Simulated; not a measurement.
Input file for the program:

Input:
```yaml
crystal:
  lattice:
    - [4.7653665294, 3.6821284179, 0.0]
    - [-4.7653665294, 3.6821284179, 0.0]
    - [-2.454296998, 0.0, 4.1675829038]
  atoms:
    - { symbol: La, position: [0.2839640024, 0.7160359976, 0.5334971728] }
    - { symbol: La, position: [0.7160359976, 0.2839640024, 0.4665028272] }
    - { symbol: Ag, position: [0.1244455344, 0.2926200012, 0.1658568442] }
    - { symbol: Ag, position: [0.8755544656, 0.7073799988, 0.8341431558] }
    - { symbol: Ag, position: [0.2926200012, 0.1244455344, 0.8341431558] }
    - { symbol: Ag, position: [0.7073799988, 0.8755544656, 0.1658568442] }
kpoints:
  mp_grid: { grid: [8, 8, 10] }
hamiltonian:
  xc: r2scan
  pseudopotentials: { kind: paw }
scf:
  occupations: { method: gaussian, width: 0.1 }
relax:
  f_tol: 0.01
  max_steps: 60
  cell: { stress_tol: 0.008 }
output: { eigenvalues: true }
```

Output (shortened):

```
Pseudopotential: La, paw, valence charge 11
Pseudopotential: Ag, paw, valence charge 19
Functional definition: r2SCAN
Crystal: 6 atoms, lattice volume = 146.255 Å³
Basis set: ecut = 500 eV, 3675 PW (Γ), exchange–correlation on 180×180×144 points (64 copies of the dense FFT grid, shifted against one another)
Bands: 59, of which v1, the nominal top of the filled ones, is band 49 counted from 1 (48 counted from 0)
Symmetry: 4 space group operations
Space group: C2/m (ITA 12), of the structure as read, at distance tolerance 5.3e-5 Å
k-points: 186 of 640
SCF 1 converged in 8 iterations: F = -42946.946804 eV  dr2 = 6.19e-8
relax step   1: F+E_penalty+E_count = -42946.94680435 eV  Δ(F+E_penalty+E_count) = +0.000e0 eV  max|allowed force component| = 1.154e-2 eV/Å  Δτ_max = 0.0000 Å  P = -0.014 GPa  Ω = 146.255 Å³  (8 SCF iters, dr2 threshold 1.00e-7 eV, accepted)
Crystal: 6 atoms, lattice volume = 146.168 Å³
SCF 2 converged in 7 iterations: F = -42946.947029 eV  dr2 = 1.34e-8
relax step   2: F+E_penalty+E_count = -42946.94702918 eV  Δ(F+E_penalty+E_count) = -2.248e-4 eV  max|allowed force component| = 5.845e-3 eV/Å  Δτ_max = 0.0041 Å  P = +0.000 GPa  Ω = 146.168 Å³  energy of the carried Pulay correction = +2.980e-5 eV  (7 SCF …
Crystal: 6 atoms, lattice volume = 146.119 Å³
SCF 3 converged in 7 iterations: F = -42946.947102 eV  dr2 = 2.85e-9
relax step   3: F+E_penalty+E_count = -42946.94710155 eV  Δ(F+E_penalty+E_count) = -7.237e-5 eV  max|allowed force component| = 4.153e-3 eV/Å  Δτ_max = 0.0015 Å  P = -0.001 GPa  Ω = 146.119 Å³  energy of the carried Pulay correction = +4.678e-5 eV  (7 SCF …
Crystal: 6 atoms, lattice volume = 146.084 Å³
SCF 4 converged in 7 iterations: F = -42946.947125 eV  dr2 = 4.36e-10
relax step   4: F+E_penalty+E_count = -42946.94712477 eV  Δ(F+E_penalty+E_count) = -2.322e-5 eV  max|allowed force component| = 1.702e-4 eV/Å  Δτ_max = 0.0012 Å  P = +0.003 GPa  Ω = 146.084 Å³  energy of the carried Pulay correction = +5.888e-5 eV  (7 SCF …
Crystal: 6 atoms, lattice volume = 146.084 Å³
SCF 5 converged in 7 iterations: F = -42946.947068 eV  dr2 = 1.71e-13
relax step   5: F+E_penalty+E_count = -42946.94706779 eV  Δ(F+E_penalty+E_count) = +5.698e-5 eV  max|allowed force component| = 1.653e-4 eV/Å  Δτ_max = 0.0000 Å  P = +0.003 GPa  Ω = 146.084 Å³  stress off target by 5.68e-3 GPa  SCF on the basis re-selected at …
SCF converged after 7 iterations
Stability not checked: this state was not tested for a lower state beside it, because too few of the mixer's solves of this state at the end of the SCF gave a …
Free energy (F): -42946.947068 eV
Harris-Foulkes:  -42946.947068 eV  (|F-HF|=7.28e-12)
Internal energy: -42946.922761 eV  (E = F + TS)
E sigma→0 (E₀):  -42946.934915 eV
Entropy (-TS):   -0.024306 eV (-4.051 meV/atom)
Fermi energy:    13.927010 eV
--- Per-component energies (eV) ---
  E_band       = -1353.466776
  E_kinetic    = 2494.057949
  E_local      = -12554.544073  (includes V_loc(G=0)·N_el)
  E_nonlocal   = 505.229470
  E_hartree    = 5655.880048
  E_xc         = -979.064310
  E_vxc        = -1376.549481  (∫ρ·V_xc dr)
  E_paw        = -26559.248036  (= ΣΔE_a)
  E_vpaw       = -1827.519948  (= ΣTr[D̂ρ^β])
  E_aug_tail   = 0.000246  (compensation charges beyond the density's cutoff)
  E_vtau       = 94.098973  (kinetic-family band-sum trace: ∫τ·v_τ [+ j·A + Jᵃ·Aᵃ] dr)
  E_ewald      = -11507.333837
  E_core_change = -1.900218  (= ΣΔE_core)
  E_smearing   = -0.024306  (= −TS)
  E_closure    =  0.000000  (closes the sum)
  Σ components = -42946.947068   (vs F -42946.947068, Δ=0.00e0)
--- Forces (eV/Å), atoms counted from 1 ---
  atom   1  La    -0.00009234     0.00000000     0.00016531
  atom   2  La     0.00009234     0.00000000    -0.00016531
  atom   3  Ag     0.00002598    -0.00014336    -0.00006434
  atom   4  Ag    -0.00002598     0.00014336     0.00006434
  atom   5  Ag    -0.00002598    -0.00014336     0.00006434
  atom   6  Ag     0.00002598     0.00014336    -0.00006434
  max |Σ_I F_I| component: 0.00e0 eV/Å
--- Stress (GPa, compression-positive) ---
        0.004848       0.000000       0.000935
        0.000000      -0.000233       0.000000
        0.000935       0.000000       0.004636
  P = ⅓ Tr σ = 0.0031 GPa (0.031 kbar)
--- Band table (eV; the first three rows and the last of 186) ---
  k-point 0: bands = ["-81.1129", "-81.1067", "-81.1015", "-81.0979", "-43.7461", "-43.7445", "-43.7405", "-43.7194", "-43.7157", "-43.7143", "-43.7072", "-43.6738", "-43.6554", "-43.6480", "-43.6420", "-43.6402", "-20.4676", "-20.3781", "-4.1714", "-3.7461", …
  k-point 1: bands = ["-81.1125", "-81.1067", "-81.1015", "-81.0982", "-43.7463", "-43.7454", "-43.7396", "-43.7190", "-43.7156", "-43.7123", "-43.7067", "-43.6745", "-43.6578", "-43.6492", "-43.6421", "-43.6386", "-20.4666", "-20.3785", "-4.1722", "-3.7486", …
  k-point 2: bands = ["-81.1116", "-81.1067", "-81.1016", "-81.0991", "-43.7473", "-43.7470", "-43.7370", "-43.7194", "-43.7147", "-43.7064", "-43.7056", "-43.6767", "-43.6622", "-43.6536", "-43.6415", "-43.6360", "-20.4640", "-20.3794", "-4.1744", "-3.7682", …
  k-point 185: bands = ["-81.1078", "-81.1065", "-81.1030", "-81.1017", "-43.7499", "-43.7475", "-43.7320", "-43.7231", "-43.7044", "-43.7030", "-43.6899", "-43.6845", "-43.6721", "-43.6684", "-43.6384", "-43.6341", "-20.4569", "-20.3821", "-4.1793", …
--- Relaxed structure (4 steps of the walk, 4 accepted, 1 SCFs on fresh bases) ---
  F+E_penalty+E_count = -42946.94706779 eV   max|allowed force component| = 1.653e-4 eV/Å   (the final SCF, on the basis selected at the relaxed cell)
  cell:  # Å, volume = 146.0836 Å³
    - [4.771118269833468, 3.6699220716518823, 0.0037628720038750674]
    - [-4.771118269833468, 3.6699220716518823, -0.0037628720038750674]
    - [-2.4539684604691, 0.0, 4.1695866569022995]
  atoms:
    - { symbol: La, position: [0.2839157070089117, 0.7160842929910884, 0.5340251336658477] }
    - { symbol: La, position: [0.7160842929910884, 0.2839157070089118, 0.4659748663341523] }
    - { symbol: Ag, position: [0.12421943086826764, 0.292583967996002, 0.16588241943749574] }
    - { symbol: Ag, position: [0.8757805691317325, 0.7074160320039983, 0.8341175805625043] }
    - { symbol: Ag, position: [0.29258396799600195, 0.1242194308682677, 0.8341175805625043] }
    - { symbol: Ag, position: [0.7074160320039982, 0.8757805691317326, 0.16588241943749574] }
```

Cost: roughly 19 core-minutes on shared cores.

Space group Imma. The workflow started from a Materials Project entry (that database holds measured and hypothetical structures alike); the Crystallography Open Database copy checked does not list it. Its standing as an ambient phase is unchecked. Symmetry was held in the r²SCAN relaxation; its stability against distortions is not shown here. No spin polarisation was allowed. Point labels and valley counts follow the cell and symmetry of the run, lower than the named group. Scalar-relativistic: spin–orbit coupling is off unless named, which matters more the heavier the elements.

Potentials: the later of the program's two PAW sets.

The program is a plane-wave DFT code.
